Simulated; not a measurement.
Consider the following.

TiAlMo₂C₂:
Space group P6₃/mmc (No. 194); a = b = 2.9995 Å, c = 18.7574 Å, α = β = 90.00°, γ = 120.00°

```
atom  site  symmetry       x       y       z
----  ----  --------  ------  ------  ------
Mo      4f       3m.  0.6667  0.3333  0.1334
Ti      2a      -3m.  0.0000  0.0000  0.0000
Al      2b      -6m2  0.0000  0.0000  0.2500
C       4f       3m.  0.3333  0.6667  0.0684
```

This is the PBE-relaxed structure.

Q: All from DFT-PBE with PAW potentials, unless another level is named. Predict the electronic character.

A: metallic (no gap).

Q: Next, the density of states at the Fermi level?

A: 0.48 states/eV per atom (mean over ±0.08 eV).

Q: Give the formation energy from the elements (no fitted shifts).

A: -0.47 eV/atom.

Space group P6_3/mmc. The start of the workflow was typed in or built on a structure type; neither database checked (COD, Materials Project) lists it. Whether it is the stable phase at ambient conditions was not checked. The PBE relaxation kept the symmetry of its start; whether a distortion lowers the energy is not shown. No spin polarisation was allowed. The references are the lowest solids computed at this level, not always the standard phases. Scalar-relativistic: spin–orbit coupling is off unless named, which matters more the heavier the elements.

Potentials: the earlier of the program's two PAW sets.
